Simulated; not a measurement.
PbI2 (space group P3m1)

Space group P3m1 (No. 156); a = 4.556 Å, b = 4.556 Å, c = 20.994 Å, α = 90.00°, β = 90.00°, γ = 120.00°

```tsv
atom	site	symmetry	x	y	z
Pb	1a	3m.	0.0000	0.0000	0.3333
Pb	1c	3m.	0.6667	0.3333	0.6671
Pb	1c	3m.	0.6667	0.3333	0.9996
I	1b	3m.	0.3333	0.6667	0.5770
I	1b	3m.	0.3333	0.6667	0.9095
I	1c	3m.	0.6667	0.3333	0.4234
I	1a	3m.	0.0000	0.0000	0.0897
I	1a	3m.	0.0000	0.0000	0.7572
I	1b	3m.	0.3333	0.6667	0.2432
```

Equation-of-state scan: isotropic scaling of the cell above, V₀ being its volume. The atoms relax within the cell's symmetry.

The numbers are results of PBE-D3(BJ) (plane waves to 420 eV, PAW, scalar-relativistic), not measurements. k mesh 8×8×2 (Γ-centred), Fermi-Dirac smearing 0.05 eV. E stands for the smeared free energy. Compression counts positive. With the shape held, the modulus is that of even scaling; a crystal free to change shape is softer. PbI2 was relaxed with its symmetry unable to fall. Spin-orbit coupling is left out, though I and Pb are heavy. The zero of ΔE is the relaxed starting cell.

| V (Å³/cell) | ΔE (meV/atom) | P (GPa) |
|---|---|---|
| 339.64 | 23.8 | 2.09 |
| 347.19 | 14.3 | 1.53 |
| 354.73 | 7.6 | 1.05 |
| 362.28 | 3.2 | 0.63 |
| 369.83 | 0.7 | 0.29 |
| 377.38 | 0.0 | 0.00 |
| 384.92 | 0.7 | -0.26 |
| 392.47 | 2.6 | -0.48 |
| 400.02 | 5.6 | -0.65 |
| 407.57 | 9.4 | -0.80 |
| 415.11 | 13.9 | -0.93 |

Read from the data:

| Item | Result |
|---|---|
| Pressure at the smallest volume | 2.09 GPa |
| Energy cost of the largest compression | 23.8 meV/atom |
| Energy cost of the largest expansion | 13.9 meV/atom |
| Bulk modulus at fixed cell shape B₀ (third-order Birch-Murnaghan fit) | 13.8 GPa |
| Pressure derivative B₀′ (fit) | 7.1 |
| Equilibrium volume of the fit | 41.92 Å³/atom |
| Pressure for 5 % compression (fit) | 0.8 GPa |

(A scan under strain: stresses follow from slopes of the energy per volume, elastic moduli from its curvatures.)
